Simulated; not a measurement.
# How far is this In3Sb from the hull?

Theory: DFT PBE, scalar-relativistic, plane waves, PAW. All cells share a 420 eV cutoff and Γ-centred k meshes spaced at most about 0.3 Å⁻¹ (about 0.25 or finer for metals, 2π included). No spin polarisation.

Formation energies are uncorrected and refer to the elements' standard structures at the same level.

These are static total energies at zero pressure. Spin–orbit coupling, which can matter for Sb, is left out.

The competitors are the elements and 5 reference phases of this chemical system (from databases or known types: In2Sb, In3Sb, In5Sb3, InSb, InSb3), relaxed at the same level; other known phases may be missing.

The candidate was reached from: random cell.

Space group Amm2 (No. 38). a = 4.273 Å, b = 9.670 Å, c = 6.229 Å, α = 90.00°, β = 90.00°, γ = 90.00°
```json
{"atom": "In", "site": "4e", "symmetry": "m..", "x": "0.5000", "y": "0.8165", "z": "0.4067"}
{"atom": "In", "site": "2a", "symmetry": "mm2", "x": "0.0000", "y": "0.0000", "z": "0.1620"}
{"atom": "Sb", "site": "2b", "symmetry": "mm2", "x": "0.5000", "y": "0.0000", "z": "0.8290"}
```

Question: Into what would it decompose?

Answer: Its formation energy is 0.107 eV/atom. The lowest competing mixture at this composition is this:

| phase | space group | source | share of atoms | ΔE_f (eV/atom) |
| --- | --- | --- | --- | --- |
| In | - | element | 0.5000 | -0.0017 |
| InSb | F-43m (No. 216) | COD | 0.5000 | -0.128 |

The lowest database cell of In (-0.0017) lies slightly below the reference, hence the non-zero entry.

The mixture lies at -0.065 eV/atom, and the candidate lies 172 meV/atom above it (171 meV/atom from unrounded values). The candidate matches no cell in the subsets of the Crystallography Open Database and the Materials Project at hand. It is metastable at best. Whether it is a true minimum wasn't tested by phonons.
